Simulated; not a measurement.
AlAs (zinc blende)

```yaml
crystal:
  lattice:
    - [0.00000, 2.83898, 2.83898]
    - [2.83898, 0.00000, 2.83898]
    - [2.83898, 2.83898, 0.00000]
  atoms:
    - { symbol: As, position: [0.75000, 0.75000, 0.75000] }
    - { symbol: Al, position: [0.00000, 0.00000, 0.00000] }
```

The relaxed cell is deformed in two ways at once: its volume V is scaled, and at that volume it is stretched along z (the c axis of the conventional cell) so that c/a changes. Fractional atomic positions are held.

All values below come from r2SCAN (plane waves to 500 eV, PAW, scalar-relativistic). k mesh 10×10×10 (Γ-centred), Fermi-Dirac smearing 0.05 eV. Compression counts positive. AlAs was relaxed with its symmetry unable to fall.

At one point of the scan the stress tensor (GPa) is:

```
  -0.13     0.00     0.00
   0.00    -0.13     0.00
   0.00     0.00    -8.73
```

Problem. Which point is it?
A) V/V₀ = 1.040, (c/a)/(c/a)₀ = 1.120
B) V/V₀ = 1.000, (c/a)/(c/a)₀ = 1.080
C) V/V₀ = 1.027, (c/a)/(c/a)₀ = 1.080
D) V/V₀ = 1.013, (c/a)/(c/a)₀ = 1.080

Solution. A, V/V₀ = 1.040, (c/a)/(c/a)₀ = 1.120

(Under strain, the slope of the energy per volume gives the stress and its curvature an elastic modulus.)
